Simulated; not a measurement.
A starting guess for ZnO:

```xyz
4
Lattice="3.0746 0.0000 0.0000 -1.5373 2.6627 0.0000 0.0000 0.0000 4.2852" Properties=species:S:1:pos:R:3 pbc="T T T"
Zn     0.0000     0.0000     0.0000
Zn     0.0000     0.0000     2.1426
O      0.0000     1.7751     1.0713
O      1.5373     0.8876     3.2139
```

Q: What pressure does PBEsol in a plane-wave PAW code find here?

A: 34.3 GPa.

Q: Cell and atoms are relaxed under the start's symmetry. What changes?

A: The volume grows by 12.0 % and the energy changes by -356 meV/atom; space group P6_3/mmc. Structure at the end of this relaxation, on a 9 × 9 × 6 k-mesh:
```xyz
4
Lattice="2.9777 0.0000 0.0000 -1.4888 2.5787 0.0000 0.0000 0.0000 5.1189" Properties=species:S:1:pos:R:3 pbc="T T T"
Zn     0.0000     0.0000     0.0000
Zn     0.0000     0.0000     2.5594
O      0.0000     1.7192     1.2797
O      1.4888     0.8596     3.8392
```

The cell is a constructed one: a structure type filled with these elements; the Crystallography Open Database copy checked does not list it. It is not the phase usual at ambient conditions (space group No. 186). The cell was relaxed with PBEsol under the symmetry of its start; whether a distortion lowers the energy is not shown.

Potentials: the later of the program's two PAW sets.
